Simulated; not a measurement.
This run works on a generated trial structure, not on a known crystal.

Input and command of a plane-wave DFT calculation:

```yaml
crystal:
  lattice:
    - [2.1566900883, 1.245165603, 6.4228652816]
    - [-2.1566900883, 1.245165603, 6.4228652816]
    - [0.0, -2.4903312061, 6.4228652816]
  atoms:
    - { symbol: Er, position: [0.5941898327, 0.5941898327, 0.5941898327] }
    - { symbol: Er, position: [0.4058101673, 0.4058101673, 0.4058101673] }
    - { symbol: Si, position: [0.8362981966, 0.8362981966, 0.8362981966] }
    - { symbol: Si, position: [0.1637018034, 0.1637018034, 0.1637018034] }
    - { symbol: Si, position: [0.0, 0.0, 0.0] }
basis:
  ecutwfc: 770
kpoints:
  mp_grid: { grid: [12, 12, 12] }
hamiltonian:
  xc: pbe
  pseudopotentials:
    kind: paw
    paw: { Er: "pseudopotentials/pbe/nc/lanthanide_3plus/Er.nc.paw" }
scf:
  occupations: { method: gaussian, width: 0.1 }
output:
  forces: true
  stress: true
  eigenvalues: true
relax:
  adjacent_minimum: "off"
  f_tol: 0.01
  max_steps: 30
  cell: { stress_tol: 0.1, fix: [volume] }
```

```bash
dft run input.yaml --threads 1 --pin off --max-ram 2816MiB --backend cpu --events-out ev --progress --plain --runs-dir out
```

Processor: Arm Neoverse V2, 1 thread, on a host shared with other jobs.

Task: Estimate time, memory and problem size.

Result: About 4.5 min, peak memory 1 GiB. It solves 22 bands at 189 k points (after reduction by symmetry) with about 5009 plane waves, in 24 SCF iterations over 5 ionic steps.

With its 4f electrons in the core of a norm-conserving potential, the lanthanide is trivalent by construction, without f bands, f moments or other valences.
